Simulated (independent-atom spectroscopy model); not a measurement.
# X-ray fluorescence of CsLi₃Cl₄

Material: CsLi₃Cl₄, density 2.612 g/cm³ (from a DFT-relaxed cell). Calculated with the Sherman equation for a thick sample under monochromatic light: primary fluorescence only, ideal detector. Only a fixed set of main lines is modelled (Kα, Kβ; from Sc Lℓ, Lη, Lα, Lβ1-4,6,15, Lγ1-3; from Gd Mα and Mβ, which are rough), and Siegbahn partners within 80 eV are merged at their weighted mean. Lines under 1 keV or 0.3 % are left out.

Input settings:

```yaml
task: "xrf"
elements: ["Cs", "Li", "Cl"]
counts: [1, 3, 4]
density: 2.612   # g/cm^3
photon_energy: 40.0   # keV
incidence_angle: 60   # deg
take_off_angle: 40   # deg
```

Conditions: 40 keV photons, incidence 60°, take-off 40° from the surface.

| energy (keV) | assignment | relative intensity | depth (μm) |
| --- | --- | --- | --- |
| 4.285 | Cs Lα1,2 | 0.33 | 5.6 |
| 30.625 | Cs Kα2 | 53.5 | 180 |
| 30.973 | Cs Kα1 | 100.0 | 180 |
| 34.964 | Cs Kβ1,3 | 32.6 | 210 |
| 35.819 | Cs Kβ2 | 7.0 | 210 |

The depth is the 1/e sampling depth of each line in this geometry.

No peak is listed for Li, Cl: its lines are not excited, lie outside the range or fall under the cut.
